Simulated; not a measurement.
GaN (wurtzite, space group No. 186) under volume change, PBE in a plane-wave PAW code, shape and atoms relaxed at each volume.

| V (Å³/atom) | E − E(relaxed) (meV/atom) | P (GPa) | gap on the k-mesh (eV) |
|---|---|---|---|
| 10.701 | 60.7 | 19.98 | 2.34 |
| 11.054 | 25.5 | 12.22 | 2.12 |
| 11.407 | 6.0 | 5.63 | 1.91 |
| 11.759 | 0.0 | 0.02 | 1.71 |
| 12.112 | 5.3 | -4.74 | 1.51 |
| 12.465 | 20.4 | -8.79 | 1.33 |
| 12.818 | 43.6 | -12.21 | 1.14 |

Problem. What does a third-order Birch–Murnaghan fit give for V₀, B₀ and B′?

Solution. V₀ = 11.76 Å³/atom, B₀ = 172 GPa, B′ = 4.4.

Problem. How does the gap respond to pressure near equilibrium?

Solution. dE_g/d ln V ≈ -6.6 eV, so dE_g/dP = −(dE_g/d ln V)/B₀ ≈ 39 meV/GPa (for the gap sampled on this mesh).

Space group P6_3mc (wurtzite). The cell was relaxed with PBE under the symmetry of its start. Spin–orbit coupling is left out wherever it is not named.

Potentials: the earlier of the program's two PAW sets.
